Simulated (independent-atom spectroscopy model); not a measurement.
Simulated: angle-resolved photoelectron peak ratio of a uniform film on a substrate, with effective attenuation lengths from TPP-2M inelastic mean free paths (nominal band gaps) corrected for elastic scattering by the single-scattering albedo, Dirac-Hartree-Slater cross sections, magic-angle geometry in the dipole approximation. Angles are from the surface normal. Film GaAs (5 g/cm³) on Si (2.33 g/cm³), photon energy 9251.7 eV, peaks As 2s (film) and Si 1s (substrate).

Attenuation lengths: 11.3 nm for the film peak in the film, 10.9 nm for the substrate peak in the film and 12.1 nm in the substrate.

Question: The model is R = R∞·[1 − exp(−d/(L_f cos θ))]/exp(−d/(L_s cos θ)), with L_f and L_s the lengths of the film and substrate peaks in the film, and R∞ = 0.5634 the ratio of the two bulk signals. How thick is the film?

| emission angle (°) | film/substrate ratio |
| --- | --- |
| 0 | 0.0507 |
| 10 | 0.0516 |
| 20 | 0.0542 |
| 30 | 0.0590 |
| 40 | 0.0672 |
| 45 | 0.0732 |
| 50 | 0.0810 |
| 55 | 0.0916 |

Answer: d = 0.97 nm. At normal emission 1 − exp(−d/L_f) = 0.0824 and exp(−d/L_s) = 0.915, which gives R ≈ 0.0507.
